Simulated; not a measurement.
Monolayer Bi (P-4m2 in the vacuum cell, 4 atoms; a hypothetical square lattice of Bi₄ tetrahedra, each Bi with 3 close neighbours in its own tetrahedron and a farther one in the next) is relaxed with plane-wave PAW r²SCAN+D4. What in-plane lattice and thickness result?

a = 6.745 Å; 2.09 Å between the outermost nuclei.

Band gap: 1.57 eV (indirect). Valence-band maximum: at M. Conduction-band minimum: at X. Ionisation potential (Kohn–Sham): 4.63 eV. Electron affinity (Kohn–Sham): 3.05 eV. Electron effective mass, in the valley at X = (0, 0.5): 7.7 along x, 0.076 along y (mₑ). Hole effective mass, in the valley at M: 0.22 mₑ.

The layer was typed in or built on a layer type; whether it exists free-standing was not checked. The r²SCAN+D4 relaxation kept the symmetry of its start; its stability against distortions is not shown here. Scalar-relativistic: spin–orbit coupling is off unless named, which matters more the heavier the elements.

Potentials: the later of the program's two PAW sets.
